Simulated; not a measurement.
HfTiO$_{4}$ in space group Pbcn (No. 60; Hf on 4c, Ti on 4c, O on 8d, O on 8d) under volume change, DFT-PBE with PAW potentials, shape and atoms relaxed at each volume.

```
V (Å³/atom)  E − E(relaxed) (meV/atom)  P (GPa)  gap on the k-mesh (eV)
-----------  -------------------------  -------  ----------------------
10.889                               ?        ?                       ?
11.236                               ?        ?                       ?
11.584                             0.0     0.01                    3.05
11.931                             6.2    -5.58                    2.99
12.279                            23.5   -10.29                    2.94
```

Some entries are withheld; supply them.


- 11.236, E − E(relaxed) (meV/atom): 6.9
- 11.236, P (GPa): 6.52
- 11.236, gap on the k-mesh (eV): 3.12
- 10.889, E − E(relaxed) (meV/atom): 29.0
- 10.889, P (GPa): 14.01
- 10.889, gap on the k-mesh (eV): 3.18

What does a third-order Birch–Murnaghan fit give for V₀, B₀ and B′?

V₀ = 11.58 Å³/atom, B₀ = 200 GPa, B′ = 4.1.

How does the gap respond to pressure near equilibrium?

dE_g/d ln V ≈ -2.0 eV, so dE_g/dP = −(dE_g/d ln V)/B₀ ≈ 9.9 meV/GPa (for the gap sampled on this mesh).

The start of the workflow was typed in or built on a structure type; neither database checked (COD, Materials Project) lists it. Its standing as an ambient phase is unchecked. Symmetry was held in the PBE relaxation; whether a distortion lowers the energy is not shown. The workflow began spin-polarised and lost its moments. Spin–orbit coupling is left out wherever it is not named.

Potentials: the later of the program's two PAW sets.
